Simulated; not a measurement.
VPO$_{4}$:
```yaml
crystal:
  lattice:
    - [3.91629, 2.61506, 0.00000]
    - [-3.91629, 2.61506, 0.00000]
    - [0.00000, 0.00000, 6.30765]
  atoms:
    - { symbol: V, position: [0.50000, 0.50000, 0.50000] }
    - { symbol: V, position: [0.50000, 0.50000, 0.00000] }
    - { symbol: P, position: [0.15140, 0.84860, 0.25000] }
    - { symbol: P, position: [0.84860, 0.15140, 0.75000] }
    - { symbol: O, position: [0.79277, 0.71998, 0.25000] }
    - { symbol: O, position: [0.20723, 0.28002, 0.75000] }
    - { symbol: O, position: [0.71998, 0.79277, 0.75000] }
    - { symbol: O, position: [0.28002, 0.20723, 0.25000] }
    - { symbol: O, position: [0.25837, 0.74163, 0.44997] }
    - { symbol: O, position: [0.74163, 0.25837, 0.55003] }
    - { symbol: O, position: [0.74163, 0.25837, 0.94997] }
    - { symbol: O, position: [0.25837, 0.74163, 0.05003] }
```
The run is spin-polarised; directions of the spins, atom by atom: ↑ ↓ 0 0 0 0 0 0 0 0 0 0.

Relaxed with HSE06. Special points in fractions of this cell's reciprocal vectors: Γ (0.000, 0.000, 0.000); C (0.361, 0.361, 0.000); C2 (-0.361, 0.639, 0.000); Y2 (-0.500, 0.500, 0.000); M2 (-0.500, 0.500, 0.500); D (-0.361, 0.639, 0.500); D2 (0.361, 0.361, 0.500); A (0.000, 0.000, 0.500); L2 (0.000, 0.500, 0.500); V2 (0.000, 0.500, 0.000).

### Question
List the band energies nearest the valence-band maximum at these points for HSE06 (plane waves, PAW).

### Answer
In eV from the valence-band maximum; about four levels below and three above (degenerate sets whole), none deeper than 8.9 eV; points with the same levels are listed once.

```csv
k,below,above
Γ ↑,-1.45 -1.35 -0.86 -0.05,3.49 4.68 5.00
C ↑,-2.08 -1.84 -0.74 -0.15,3.39 4.54 5.11
Y2 ↑,-1.80 -1.75 -0.88 -0.30,3.33 4.57 4.87
M2 ↑,-1.82 -1.77 -0.70 -0.38,3.46 4.54 5.07
D ↑,-2.04 -2.03 -0.53 -0.23,3.42 4.54 4.94
A ↑,-1.38 -1.33 -0.77 -0.02,3.48 4.67 5.19
L2 ↑,-2.25 -2.10 -0.43 -0.05,3.44 4.57 4.82
V2 ↑,-1.93 -1.84 -0.64 -0.04,3.43 4.54 4.95
```

Space group Cmcm. The workflow started from a Materials Project entry (that database holds measured and hypothetical structures alike); the Crystallography Open Database files this formula in space group No. 63, but the cells were not matched. Its standing as an ambient phase is unchecked. Symmetry was held in the HSE06 relaxation, as lowered by the spin order; its stability against distortions is not shown here. Spin order of the final state: antiferromagnetic, chosen from 2 collinear starts compared on coarse meshes with r²SCAN (ties went to the first, and starts can fall back to one state), not a proven ground state. Other orbital occupations within this spin state were not tried. The hybrid was solved on a coarse mesh, the path and, where they were found, the r²SCAN edge points; its band edges are the extreme levels among these. Point labels and valley counts follow the cell and symmetry of the run, lower than the named group.

Potentials: the later of the program's two PAW sets.
